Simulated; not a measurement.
## SrBiAuS2: settings compared

The command:

```bash
dft run input.yaml --threads 1 --pin off --max-ram 2560MiB --backend cpu --events-out ev --progress --plain --runs-dir out
```

The input file (plane waves):

```yaml
crystal:
  lattice:
    - [4.138191, 0.0, 0.0]
    - [0.0, 4.138191, 0.0]
    - [0.0, 0.0, 14.014459]
  atoms:
    - { symbol: Sr, position: [0.25, 0.25, 0.1025] }
    - { symbol: Sr, position: [0.75, 0.75, 0.8975] }
    - { symbol: Au, position: [0.75, 0.25, 0.0] }
    - { symbol: Au, position: [0.25, 0.75, 0.0] }
    - { symbol: Bi, position: [0.25, 0.25, 0.6286] }
    - { symbol: Bi, position: [0.75, 0.75, 0.3714] }
    - { symbol: S, position: [0.25, 0.25, 0.379] }
    - { symbol: S, position: [0.75, 0.75, 0.621] }
    - { symbol: S, position: [0.25, 0.25, 0.811] }
    - { symbol: S, position: [0.75, 0.75, 0.189] }
  symmetry: { tolerance: 0.0003 }
kpoints:
  mp_grid: { grid: [4, 4, 2], shift: [0, 0, 0] }
magnetization:
  spin_polarized: false
scf:
  occupations: { method: cold, width: 0.013 }
hamiltonian:
  pseudopotentials: { kind: paw }
  xc: pbe
basis:
  ecutwfc: 420
output:
  forces: true
  stress: true
  eigenvalues: true
```

Origin of the cell: a known structure type with other elements, at an estimated volume, so it need not be a known compound.

Output of this run (shortened):

```
Pseudopotentials: kind: paw
Pseudopotential: Sr, paw, valence charge 10, recommended cutoff 420 eV (normal), Sr.paw
Pseudopotential: Au, paw, valence charge 19, recommended cutoff 420 eV (normal), Au.paw
Pseudopotential: Bi, paw, valence charge 15, recommended cutoff 420 eV (normal), Bi.paw
Pseudopotential: S, paw, valence charge 6, recommended cutoff 420 eV (normal), S.paw
Functional definition: PBE
  exchange = pbe_x(kappa = kappa, mu = beta*pi^2/3)
  correlation = pbe_c(beta = beta)
Crystal: 10 atoms, lattice volume = 239.992 Å³
Basis set: ecut = 420 eV, 4655 PW (Γ), exchange–correlation on 60×60×192 points (8 copies of the dense FFT grid, shifted against one another)
Bands: 68, of which v1, the nominal top of the filled ones, is band 56 counted from 1 (55 counted from 0)
Symmetry: 16 space group operations
[… 10 lines left out …]
Initial density: superposition of atomic densities (neutral atoms: chi_scale 0, normalization atom), corrected by the library's trained network
Functional: x = pbe(κ = 0.804, μ = 0.219515), c = pbe(β = 0.066725)
SCF iter   1: F=—  HF=-61788.039472 eV  Δρ=3.87e-3  dr2=8.24e-2  defer=4
SCF iter   2: F=—  HF=-61788.038495 eV  S|Δr|=    0.00e0  Δρ=2.79e-3  dr2=4.16e-2  defer=69
SCF iter   3: F=—  HF=-61788.034759 eV  S|Δr|=    0.00e0  Δρ=1.29e-3  dr2=2.49e-2  defer=69
SCF iter   4: F=—  HF=-61788.033094 eV  S|Δr|=    0.00e0  Δρ=7.65e-4  dr2=1.34e-2  defer=69
SCF iter   5: F=—  HF=-61788.031788 eV  S|Δr|=    0.00e0  Δρ=3.78e-4  dr2=3.08e-3  defer=69
[… 2 lines left out …]
SCF iter   8: F=—  HF=-61788.031411 eV  S|Δr|=    0.00e0  Δρ=8.79e-5  dr2=4.24e-5  defer=69
SCF iter   9: F=—  HF=-61788.031488 eV  S|Δr|=    0.00e0  Δρ=4.21e-5  dr2=7.45e-6  defer=69
SCF iter  10: F=—  HF=-61788.031488 eV  S|Δr|=    0.00e0  Δρ=1.85e-5  dr2=2.00e-6  defer=69
SCF iter  11: F=—  HF=-61788.031488 eV  S|Δr|=    0.00e0  Δρ=1.00e-5  dr2=3.89e-7  defer=69
SCF iter  12: F=-61788.031488 eV  HF=-61788.031488 eV  S|Δr|=    0.00e0  Δρ=3.36e-6  dr2=6.29e-8
SCF 1 converged in 12 iterations: F = -61788.031488 eV  dr2 = 6.29e-8
SCF converged after 12 iterations
Stability not checked: this state was not tested for a lower state beside it, because cold or Methfessel-Paxton smearing, or corrected tetrahedra, fill the levels in a way that the test cannot read (fill_not_monotonic; […]
Free energy (F): -61788.031488 eV
Harris-Foulkes:  -61788.031488 eV  (|F-HF|=4.62e-8)
Internal energy: -61788.030954 eV  (E = F + TS)
E sigma→0 (E₀):  -61788.031310 eV
Entropy (-TS):   -0.000534 eV (-0.053 meV/atom)
Fermi energy:    10.075246 eV
--- Per-component energies (eV) ---
  E_band       = -1111.800491
  E_kinetic    = 2771.031647
  E_local      = -17442.485888  (includes V_loc(G=0)·N_el)
  E_nonlocal   = 1790.053965
  E_hartree    = 7353.139736
  E_xc         = -1509.047713
  E_vxc        = -1532.845155  (∫ρ·V_xc dr)
  E_paw        = -48533.166609  (= ΣΔE_a)
  E_vpaw       = -1403.814778  (= ΣTr[D̂ρ^β])
  E_aug_tail   = 0.002014  (compensation charges beyond the density's cutoff)
  E_ewald      = -6217.558105
  E_smearing   = -0.000534  (= −TS)
  Σ components = -61788.031488   (vs F -61788.031488, Δ=0.00e0)
--- Forces (eV/Å), atoms counted from 1 ---
  atom   1  Sr     0.000000     0.000000    10.166253
[… 4 lines left out …]
  atom   6  Bi    -0.000000     0.000000    -0.285206
  atom   7  S      0.000000     0.000000     0.203837
  atom   8  S     -0.000000     0.000000    -0.203837
  atom   9  S      0.000000     0.000000    -0.266224
  atom  10  S     -0.000000     0.000000     0.266224
  max |Σ_I F_I| component: 5.55e-17 eV/Å
--- Stress (GPa, compression-positive) ---
       18.422892       0.000000       0.000000
        0.000000      18.422892      -0.000000
        0.000000      -0.000000      18.265814
  P = ⅓ Tr σ = 18.3705 GPa (183.705 kbar)
```

The same input was run again with these changes:

1. `scf.mixing.preconditioner` default → ldos; `hamiltonian.dispersion` default → d4
2. `kpoints.mp_grid.shift` [0, 0, 0] → [0.5, 0.5, 0.5]; `scf.n_extra_bands` default → 4
3. `hamiltonian.hubbard` default → { sites: [{ species: Au, l: d, u_eff: 4.0 }], double_counting: fll }
4. `scf.max_iter` default → 2

```
 run                end  SCF iterations  P (GPa)  max force component (eV/Å)  moment (μB)  ΔE(σ→0) (meV/atom)
base          converged              12    18.37                      10.166            –                   0
   1          converged              12    15.86                      10.141            –                   –
   2          converged               8    18.41                       9.812            –                6.19
   3          converged              11    18.82                      10.260            –                   –
   4  SCF not converged               2        –                           –            –                   –
```

Energies are compared only where functional, datasets, charge and starting cell are the same.

Caveats of the base run: no spin-orbit coupling, though heavy elements are present; the given cell is far from equilibrium, with atoms too close or a volume far off; the k mesh is coarse if the cell is a metal.

Time of the base run: 15 s on 1 thread of Arm Neoverse V1 (shared host), peak memory 0.54 GiB, from the program's own first density.
